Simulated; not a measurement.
An input:

Input:
```yaml
crystal:
  lattice:
    - [7.8160990078, 0.0, 0.0]
    - [-3.9080495039, 6.7689402992, 0.0]
    - [0.0, 0.0, 3.3685481782]
  atoms:
    - { symbol: Zr, position: [0.2481717395, 0.0, 0.0] }
    - { symbol: Zr, position: [0.7518282605, 0.7518282605, 0.0] }
    - { symbol: Zr, position: [0.0, 0.2481717395, 0.0] }
    - { symbol: Zr, position: [0.0, 0.5951503719, 0.5] }
    - { symbol: Zr, position: [0.5951503719, 0.0, 0.5] }
    - { symbol: Zr, position: [0.4048496281, 0.4048496281, 0.5] }
    - { symbol: Ga, position: [0.3333333333, 0.6666666667, 0.0] }
    - { symbol: Ga, position: [0.6666666667, 0.3333333333, 0.0] }
    - { symbol: Co, position: [0.0, 0.0, 0.5] }
kpoints:
  mp_grid: { grid: [6, 6, 12] }
hamiltonian:
  xc: r2scan
  pseudopotentials: { kind: paw }
scf:
  occupations: { method: gaussian, width: 0.1 }
relax:
  f_tol: 0.01
  max_steps: 60
  cell: { stress_tol: 0.015 }
output: { eigenvalues: true }
```

Question: How many symmetry operations and irreducible k-points will the run report?

Answer: 12 operations, 49 of 432 k-points.

Question: With a cutoff of 500 eV, how many plane waves at Γ?

Answer: 4531.

It took very roughly 9 core-minutes on shared server cores.

Space group P-62m. The first step of the workflow began from a Materials Project structure, measured or hypothetical; the Crystallography Open Database copy checked does not list it. Whether it is the stable phase at ambient conditions was not checked. The cell was relaxed with r²SCAN under the symmetry of its start; its stability against distortions is not shown here. No spin polarisation was allowed.

Potentials: the later of the program's two PAW sets.

The program is a plane-wave DFT code.
